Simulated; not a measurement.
Input file for the program:

Input:
```yaml
crystal:
  lattice:
    - [1.8777119608, -3.2784862137, 0.0]
    - [1.8777119608, 3.2784862137, 0.0]
    - [0.0, 0.0, 16.3239887751]
  atoms:
    - { symbol: Cu, position: [0.6628300749, 0.3371699251, 0.1072997797] }
    - { symbol: Cu, position: [0.3371699251, 0.6628300749, 0.8927002203] }
    - { symbol: Cu, position: [0.3371699251, 0.6628300749, 0.6072997797] }
    - { symbol: Cu, position: [0.6628300749, 0.3371699251, 0.3927002203] }
    - { symbol: Cu, position: [0.6354775453, 0.3645224547, 0.75] }
    - { symbol: Cu, position: [0.3645224547, 0.6354775453, 0.25] }
    - { symbol: S, position: [0.9964654307, 0.0035345693, 0.0644065263] }
    - { symbol: S, position: [0.0035345693, 0.9964654307, 0.9355934737] }
    - { symbol: S, position: [0.0035345693, 0.9964654307, 0.5644065263] }
    - { symbol: S, position: [0.9964654307, 0.0035345693, 0.4355934737] }
    - { symbol: S, position: [0.6957595866, 0.3042404134, 0.25] }
    - { symbol: S, position: [0.3042404134, 0.6957595866, 0.75] }
kpoints:
  mp_grid: { grid: [13, 13, 3] }
hamiltonian:
  xc: r2scan
  pseudopotentials: { paw: { folder: ./paw }, kind: paw }
scf:
  occupations: { method: gaussian, width: 0.05 }
relax:
  f_tol: 0.01
  max_steps: 60
  cell: { stress_tol: 0.015 }
output: { eigenvalues: true }
```

Output (shortened):

```
Pseudopotential: Cu, paw, valence charge 19
Pseudopotential: S, paw, valence charge 6
Functional definition: r2SCAN
Crystal: 12 atoms, lattice volume = 200.983 Å³
Basis set: ecut = 500 eV, 5059 PW (Γ), exchange–correlation on 120×120×480 points (64 copies of the dense FFT grid, shifted against one another)
Bands: 90, of which v1, the nominal top of the filled ones, is band 75 counted from 1 (74 counted from 0)
Symmetry: 8 space group operations
Space group: Cmcm (ITA 63), of the structure as read, at distance tolerance 5.9e-5 Å
k-points: 98 of 507
SCF 1 converged in 15 iterations: F = -45225.834954 eV  dr2 = 1.39e-8
relax step   1: F+E_penalty+E_count = -45225.83495415 eV  Δ(F+E_penalty+E_count) = +0.000e0 eV  max|allowed force component| = 9.658e-3 eV/Å  Δτ_max = 0.0000 Å  P = -0.012 GPa  Ω = 200.983 Å³  (15 SCF iters, dr2 threshold 1.00e-7 eV, accepted)
Crystal: 12 atoms, lattice volume = 200.981 Å³
SCF 2 converged in 6 iterations: F = -45225.835041 eV  dr2 = 2.69e-9
relax step   2: F+E_penalty+E_count = -45225.83504086 eV  Δ(F+E_penalty+E_count) = -8.671e-5 eV  max|allowed force component| = 8.698e-3 eV/Å  Δτ_max = 0.0010 Å  P = -0.006 GPa  Ω = 200.981 Å³  energy of the carried Pulay correction = +1.707e-6 eV  (6 SCF …
Crystal: 12 atoms, lattice volume = 200.964 Å³
SCF 3 converged in 7 iterations: F = -45225.835097 eV  dr2 = 7.43e-10
relax step   3: F+E_penalty+E_count = -45225.83509709 eV  Δ(F+E_penalty+E_count) = -5.623e-5 eV  max|allowed force component| = 2.635e-3 eV/Å  Δτ_max = 0.0026 Å  P = +0.004 GPa  Ω = 200.964 Å³  energy of the carried Pulay correction = +7.744e-6 eV  (7 SCF …
Crystal: 12 atoms, lattice volume = 200.961 Å³
SCF 4 converged in 7 iterations: F = -45225.835110 eV  dr2 = 5.99e-10
relax step   4: F+E_penalty+E_count = -45225.83511032 eV  Δ(F+E_penalty+E_count) = -1.323e-5 eV  max|allowed force component| = 1.918e-3 eV/Å  Δτ_max = 0.0023 Å  P = +0.001 GPa  Ω = 200.961 Å³  energy of the carried Pulay correction = +8.495e-6 eV  (7 SCF …
Crystal: 12 atoms, lattice volume = 200.931 Å³
SCF 5 converged in 9 iterations: F = -45225.835159 eV  dr2 = 1.84e-10
relax step   5: F+E_penalty+E_count = -45225.83515871 eV  Δ(F+E_penalty+E_count) = -4.839e-5 eV  max|allowed force component| = 3.637e-3 eV/Å  Δτ_max = 0.0153 Å  P = -0.005 GPa  Ω = 200.931 Å³  energy of the carried Pulay correction = +1.947e-5 eV  (9 SCF …
Crystal: 12 atoms, lattice volume = 200.890 Å³
SCF 6 converged in 8 iterations: F = -45225.835178 eV  dr2 = 1.29e-9
relax step   6: F+E_penalty+E_count = -45225.83517753 eV  Δ(F+E_penalty+E_count) = -1.882e-5 eV  max|allowed force component| = 3.553e-3 eV/Å  Δτ_max = 0.0095 Å  P = -0.002 GPa  Ω = 200.890 Å³  energy of the carried Pulay correction = +3.165e-5 eV  (8 SCF …
Crystal: 12 atoms, lattice volume = 200.890 Å³
SCF 7 converged in 7 iterations: F = -45225.835142 eV  dr2 = 3.28e-12
relax step   7: F+E_penalty+E_count = -45225.83514172 eV  Δ(F+E_penalty+E_count) = +3.580e-5 eV  max|allowed force component| = 3.553e-3 eV/Å  Δτ_max = 0.0000 Å  P = -0.002 GPa  Ω = 200.890 Å³  stress off target by 1.21e-2 GPa  SCF on the basis re-selected at …
SCF converged after 7 iterations
Free energy (F): -45225.835142 eV
Harris-Foulkes:  -45225.835142 eV  (|F-HF|=2.91e-11)
Internal energy: -45225.830540 eV  (E = F + TS)
E sigma→0 (E₀):  -45225.832841 eV
Entropy (-TS):   -0.004602 eV (-0.383 meV/atom)
Fermi energy:    9.155833 eV
--- Per-component energies (eV) ---
  E_band       = -3064.828253
  E_kinetic    = 2191.140761
  E_local      = -36361.307608  (includes V_loc(G=0)·N_el)
  E_nonlocal   = 5619.399725
  E_hartree    = 15652.660181
  E_xc         = -875.657215
  E_vxc        = -1076.176752  (∫ρ·V_xc dr)
  E_paw        = -14707.434004  (= ΣΔE_a)
  E_vpaw       = -4803.088223  (= ΣTr[D̂ρ^β])
  E_aug_tail   = 0.002507  (compensation charges beyond the density's cutoff)
  E_vtau       = 59.881032  (kinetic-family band-sum trace: ∫τ·v_τ [+ j·A + Jᵃ·Aᵃ] dr)
  E_ewald      = -16742.169646
  E_core_change = -2.465241  (= ΣΔE_core)
  E_smearing   = -0.004602  (= −TS)
  E_closure    =  0.000000  (closes the sum)
  Σ components = -45225.835142   (vs F -45225.835142, Δ=0.00e0)
--- Forces (eV/Å), atoms counted from 1 ---
  atom   1  Cu     0.00000000    -0.00094039     0.00178506
  atom   2  Cu     0.00000000     0.00094039    -0.00178506
  atom   3  Cu     0.00000000     0.00094039     0.00178506
  atom   4  Cu     0.00000000    -0.00094039    -0.00178506
  atom   5  Cu     0.00000000     0.00136951     0.00000000
  atom   6  Cu     0.00000000    -0.00136951     0.00000000
  atom   7  S      0.00000000    -0.00027019    -0.00355260
  atom   8  S      0.00000000     0.00027019     0.00355260
  atom   9  S      0.00000000     0.00027019    -0.00355260
  atom  10  S      0.00000000    -0.00027019     0.00355260
  atom  11  S      0.00000000     0.00117290     0.00000000
  atom  12  S      0.00000000    -0.00117290     0.00000000
  max |Σ_I F_I| component: 2.78e-17 eV/Å
--- Stress (GPa, compression-positive) ---
       -0.001266       0.000000       0.000000
        0.000000      -0.012069       0.000000
        0.000000       0.000000       0.006351
  P = ⅓ Tr σ = -0.0023 GPa (-0.023 kbar)
--- Band table (eV; the first three rows and the last of 98) ---
  k-point 0: bands = ["-106.9328", "-106.9328", "-106.8891", "-106.8891", "-106.8891", "-106.8891", "-62.8509", "-62.8509", "-62.8276", "-62.8276", "-62.7497", "-62.7497", "-62.7497", "-62.7497", "-62.7448", "-62.7447", "-62.7447", "-62.7447", "-62.6961", …
  k-point 1: bands = ["-106.9328", "-106.9328", "-106.8891", "-106.8891", "-106.8891", "-106.8891", "-62.8509", "-62.8509", "-62.8276", "-62.8276", "-62.7497", "-62.7497", "-62.7497", "-62.7497", "-62.7448", "-62.7447", "-62.7447", "-62.7447", "-62.6961", …
  k-point 2: bands = ["-106.9328", "-106.9328", "-106.8891", "-106.8891", "-106.8891", "-106.8891", "-62.8509", "-62.8509", "-62.8277", "-62.8277", "-62.7497", "-62.7497", "-62.7497", "-62.7497", "-62.7448", "-62.7448", "-62.7448", "-62.7448", "-62.6961", …
  k-point 97: bands = ["-106.9328", "-106.9328", "-106.8891", "-106.8891", "-106.8891", "-106.8891", "-62.8515", "-62.8515", "-62.8278", "-62.8278", "-62.7502", "-62.7502", "-62.7502", "-62.7502", "-62.7449", "-62.7449", "-62.7449", "-62.7449", "-62.6959", …
--- Relaxed structure (6 steps of the walk, 6 accepted, 1 SCFs on fresh bases) ---
  F+E_penalty+E_count = -45225.83514172 eV   max|allowed force component| = 3.553e-3 eV/Å   (the final SCF, on the basis selected at the relaxed cell)
  cell:  # Å, volume = 200.8900 Å³
    - [1.8784208718948296, -3.2766939745710975, 0.0]
    - [1.8784208718948296, 3.2766939745710975, 0.0]
    - [0.0, 0.0, 16.319226780797397]
  atoms:
    - { symbol: Cu, position: [0.6618392651376005, 0.3381607348623997, 0.10730884409194141] }
    - { symbol: Cu, position: [0.3381607348623997, 0.6618392651376005, 0.8926911559080587] }
    - { symbol: Cu, position: [0.3381607348623997, 0.6618392651376005, 0.6073088440919414] }
    - { symbol: Cu, position: [0.6618392651376005, 0.3381607348623997, 0.3926911559080586] }
    - { symbol: Cu, position: [0.6312154269206831, 0.3687845730793169, 0.75] }
    - { symbol: Cu, position: [0.3687845730793169, 0.6312154269206831, 0.25] }
    - { symbol: S, position: [0.9959067814557567, 0.004093218544243216, 0.06440695671218936] }
    - { symbol: S, position: [0.004093218544243216, 0.9959067814557567, 0.9355930432878108] }
    - { symbol: S, position: [0.004093218544243216, 0.9959067814557567, 0.5644069567121892] }
    - { symbol: S, position: [0.9959067814557567, 0.004093218544243216, 0.4355930432878107] }
    - { symbol: S, position: [0.7001895324996403, 0.2998104675003599, 0.25] }
    - { symbol: S, position: [0.2998104675003599, 0.7001895324996403, 0.75] }
```

Cost: roughly 40 core-minutes on shared cores.

The first step of the workflow began from a Materials Project structure, measured or hypothetical; the Crystallography Open Database files this formula in space group No. 63, but the cells were not matched. Its standing as an ambient phase is unchecked. The cell was relaxed with r²SCAN under the symmetry of its start; whether a distortion lowers the energy is not shown. The run is not spin-polarised.

Potentials: the earlier of the program's two PAW sets. The files were generated under PBE; for other functionals the program regenerates the frozen cores, and for LDA and PBEsol the local potential too.

The program is a plane-wave DFT code.
